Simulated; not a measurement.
GaN (zinc blende, F-43m), the unnamed program at the PBEsol level (PAW): ε∞ = 6.00, cell volume 22.76 Å³. Infrared-active transverse modes:

| ω_TO (cm⁻¹) | oscillator strength S_xx (e²/amu) |
|---|---|
| 536.0 | 0.6057 |

Q: Compute the static dielectric constant.

A: Each mode adds (4.921e7/V) S/ω²: 4.56. So ε0 = 10.6.

Q: What LO frequency does the Lyddane–Sachs–Teller relation give?

A: ω_LO = ω_TO √(ε0/ε∞) = 711 cm⁻¹.

Symmetry was held in the PBEsol relaxation; phonons on a q-mesh show no instability. Scalar-relativistic: spin–orbit coupling is off unless named, which matters more the heavier the elements.

Potentials: the earlier of the program's two PAW sets. The files were generated under PBE; for other functionals the program regenerates the frozen cores, and for LDA and PBEsol the local potential too.
